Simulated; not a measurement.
Here is the system:

AlGaN2:
```cif
data_AlGaN2
_chemical_formula_sum 'Al1 Ga1 N2'
_space_group_name_H-M_alt 'P 1'
_space_group_IT_number 1
_cell_length_a 3.11925
_cell_length_b 3.11925
_cell_length_c 5.05310
_cell_angle_alpha 90.000
_cell_angle_beta 90.000
_cell_angle_gamma 120.000
loop_
_space_group_symop_operation_xyz
  'x, y, z'
loop_
_atom_site_label
_atom_site_type_symbol
_atom_site_fract_x
_atom_site_fract_y
_atom_site_fract_z
_atom_site_occupancy
Al1 Al 0.00000 0.00000 0.99948 1
Ga1 Ga 0.66667 0.33333 0.49717 1
N1 N 0.66667 0.33333 0.11287 1
N2 N 0.00000 0.00000 0.62686 1
```

This is the LDA-relaxed structure.

Problem. All from LDA in a plane-wave PAW code, unless another level is named. Predict the static dielectric constant ε0 (ions relaxed, cell fixed).

Solution. 8.84 (xx = yy), 9.96 (zz).

Problem. Next, the largest static χ(2) component?

Solution. 2.9 pm/V.

Problem. Give the Born charges (a third of the trace).

Solution. Al +2.62, Ga +2.58, N -2.65 to -2.55 e.

Space group P3m1. The first step of the workflow began from a Materials Project structure, measured or hypothetical; the Crystallography Open Database copy checked does not list it. With Al and Ga taken as one species the cell has the higher symmetry P6_3mc, so it may be an ordered model of a mixed-site phase. Whether it is the stable phase at ambient conditions was not checked. Symmetry was held in the LDA relaxation; phonons on a q-mesh show no instability. Spin–orbit coupling is left out wherever it is not named.

Potentials: the later of the program's two PAW sets.
